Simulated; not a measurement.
Vacancy on the Ba site of Ba2ZnBi2

Method: PBE, scalar-relativistic; no spin polarisation; PAW, 420 eV, 2×2×2 k-mesh, Gaussian smearing of 0.05 eV; PAW files: the program's generated set soft_2.

The chain of runs began from a measured cell (COD), expanded in volume.

One Ba atom is removed from a 1×2×1 supercell (20 sites) at the volume of the relaxed crystal; the cell stays neutral and its atoms are relaxed. The perfect supercell:

```xyz
20
Lattice="-3.6916 7.2628 3.5949 7.3831 -14.5255 7.1898 3.6916 7.2628 -3.5949" Properties=species:S:1:pos:R:3 pbc="T T T"
Ba    1.5420    1.9497    3.5949
Ba    2.1495    5.3131    0.0000
Ba    5.8411    1.9497    0.0000
Ba   -2.1495    5.3131    3.5949
Zn    3.6916    0.0000    1.7975
Zn    0.0000    7.2628    1.7975
Bi    1.5477    5.6107    3.5949
Bi    2.1438    1.6520    0.0000
Bi    2.1438   -1.6520    3.5949
Bi    1.5477    8.9148    0.0000
Ba    5.2336   -5.3131    7.1898
Ba    5.8411   -1.9497    3.5949
Ba    9.5327   -5.3131    3.5949
Ba    1.5420   -1.9497    7.1898
Zn    7.3831   -7.2628    5.3924
Zn    3.6916    0.0000    5.3924
Bi    5.2393   -1.6520    7.1898
Bi    5.8354   -5.6107    3.5949
Bi    5.8354   -8.9148    7.1898
Bi    5.2393    1.6520    3.5949
```

Problem. What does it cost to form the vacancy, with the atom put into elemental Ba in its standard state?

Solution. 3.10 eV. So small a cell and so coarse a mesh can leave errors of tenths of an eV, and no charge states or corrections are included. The vacancy's nearest images are 8.9 Å away.

The relaxed cell with the vacancy (pressure -0.4 GPa against 0.0 GPa without it; gap zero (metallic) against 0.14 eV (close to the smearing width)):

```
CELL_PARAMETERS angstrom
-3.69157 7.26276 3.59491
7.38313 -14.52553 7.18983
3.69157 7.26276 -3.59491
ATOMIC_POSITIONS crystal
Ba 0.63988 0.35444 0.33220
Ba 0.36882 0.14569 0.65433
Ba 0.86733 0.10951 0.08383
Zn 0.24500 0.37553 0.53495
Zn 0.80972 0.16235 0.55718
Bi 0.88442 0.35489 0.59282
Bi 0.11475 0.13762 0.38915
Bi 0.38205 0.39465 0.18740
Bi 0.60196 0.09589 0.81188
Ba 0.62304 0.84922 0.33296
Ba 0.35973 0.63892 0.64306
Ba 0.13289 0.89236 0.92047
Ba 0.85204 0.59879 0.06645
Zn 0.24153 0.87155 0.49564
Zn 0.75202 0.62503 0.49676
Bi 0.88148 0.85501 0.59259
Bi 0.10794 0.64292 0.39232
Bi 0.38334 0.89300 0.17401
Bi 0.61784 0.60705 0.81663
```

A hop into the vacancy was tried too, but its band gave no sound barrier (unconverged, held by symmetry or too near the vacancy's images), so it is left out.

For elements this heavy, spin–orbit coupling would shift levels and gaps; it isn't included here. The k-mesh is coarse, so small energy differences aren't converged.

Run times: 3 timed runs behind this (inputs of 19 to 20 atoms) needed 14 s to 26 min of wall time each, on 8 threads (processor not recorded). For example: PBE single point (20 atoms), 14 s; PBE relaxation (19 atoms), 2 min. Launch command: `dft run input.yaml --threads 8 --pin off --max-ram 12288MiB --backend cpu --events-out ev --progress --plain --runs-dir out`. The times give a sense of scale, and aren't a controlled comparison. The program was a development build.
